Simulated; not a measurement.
## CrB-type ThIr

Method: PBEsol, scalar-relativistic; no spin polarisation; PAW, 420 eV, Γ-centred 8×8×8 mesh, 0.05 eV Gaussian smearing; PAW files: the program's generated set soft_2.

```xyz
4
Lattice="1.9398 -5.5929 0.0000 1.9398 5.5929 0.0000 0.0000 0.0000 4.1856" Properties=species:S:1:pos:R:3 pbc="T T T"
Th    1.9398   -4.0653    1.0464
Th    1.9398    4.0653    3.1392
Ir    1.9398   -1.0892    1.0464
Ir    1.9398    1.0892    3.1392
```

The structure was built from a prototype; whether the compound forms in it isn't claimed.

Path: Γ–Y–C0 | Σ0–Γ–Z–A0 | E0–T–Y | Γ–S–R–Z–T, with Γ = (0.000, 0.000, 0.000), Y = (-0.500, 0.500, 0.000), C0 = (-0.280, 0.720, 0.000), Σ0 = (0.280, 0.280, 0.000), Z = (0.000, 0.000, 0.500), A0 = (0.280, 0.280, 0.500), E0 = (-0.280, 0.720, 0.500), T = (-0.500, 0.500, 0.500), S = (0.000, 0.500, 0.000), R = (0.000, 0.500, 0.500) in reciprocal vectors of the calculation's cell.

Question: Is it a metal or an insulator, and if it has a gap, where are the band edges on this path?

Answer: A metal: bands cross the Fermi level.

Bands as a text map, energy in eV from the Fermi level (dashes), each leg drawn with the same width:
```
  1.75 |***       ******* ** ** ** ***  ** ***   * ***  * **   *        
  1.50 |   **** *     **    ****  *      ****   *     ** *  **  ********
  1.25 |**   ****       ******   *        **  ********        **     ***
  1.00 | ****  *       * *  **  *                 *        ***  *  **   
  0.75 |  *      *   *        **  **          *            *  *  **     
  0.50 |        ** ** *       *  *  **               ** * *             
  0.25 |   *      *          *  *                      ** *    **       
  0.00 |---------*----*-*------*------*------*-----*--**---------***----
 -0.25 |    ***  *****                      *****     ** **         *   
 -0.50 |       ** ****        *           **            **           ***
 -0.75 |           **                  * * **       *                   
 -1.00 |          ****        *                      ****               
 -1.25 |**      ***** ******            *        ***     ***            
 -1.50 |  **   **    ***     * *   *                ***** ****  ***     
 -1.75 |**************** ****   *** ********* ***** ********* **   * ***
 -2.00 | ** **     ******   ********  ***  *** **  *  **** * * ******   
 -2.25 |****  *   *  ** *******       *     ***  ***** ****   *      *  
 -2.50 |       *  *** **     * * ***** *******        * ****  * ***   **
 -2.75 |        ******      * * ***    * **** *     ****  ******   *****
 -3.00 |** ***************** ****  **** *****  ***** *** *  **  ********
 -3.25 |***     ***** ** ******  **       ** *   ******** **          **
 -3.50 |   **  *******  *      **  *    ********     *****    **********
 -3.75 |   **** **   ***    ***     ****    *****  *****  ** *       *  
 -4.00 |********       *****            *    * **** *  *** **       *   
 -4.25 |**     **  ***  *** ****       *    * *  **** * * *     ****    
 -4.50 |********  *   *  *****  *     *       *****  *   * *   *        
 -4.75 | ******* *      *   * *  *           ****  *      *   *         
 -5.00 |******* *        ***      ****         ****        ***          
        Γ    Y     CΣ     Γ    Z    AE    T     YΓ     S    R    Z     T
```

For elements this heavy, spin–orbit coupling would shift levels and gaps; it isn't included here.

A run of the PBEsol single point behind this (4 atoms in its input) took 20 s (wall time) on 4 threads (processor not recorded). The program was a development build.
